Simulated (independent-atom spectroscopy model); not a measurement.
Ion backscattering of MgCo₆P₄

Material: MgCo₆P₄, density 6.517 g/cm³ (from a cell in the Crystallography Open Database). Simulated ion backscattering from a thin film (Rutherford cross sections with L'Ecuyer screening, mean atomic weights, no energy loss or resonances); ideal resolution, and atoms about as light as the ion give no peak.

Conditions: 2.3 MeV ⁴He ions, scattering angle 170°.

```
energy (keV)  assignment  relative intensity  kinematic factor  cross section (b/sr)
        1189          Mg                 3.2            0.5170                 0.136
        1373           P                20.1            0.5970                 0.216
        1756          Co               100.0            0.7634                 0.716
```

Q: How do the shares of the listed intensity compare with the atomic fractions?

A: Co: 81.1 % of the intensity, 54.5 % of the atoms; P: 16.3 % of the intensity, 36.4 % of the atoms; Mg: 2.6 % of the intensity, 9.1 % of the atoms. The Rutherford cross section grows roughly as Z².
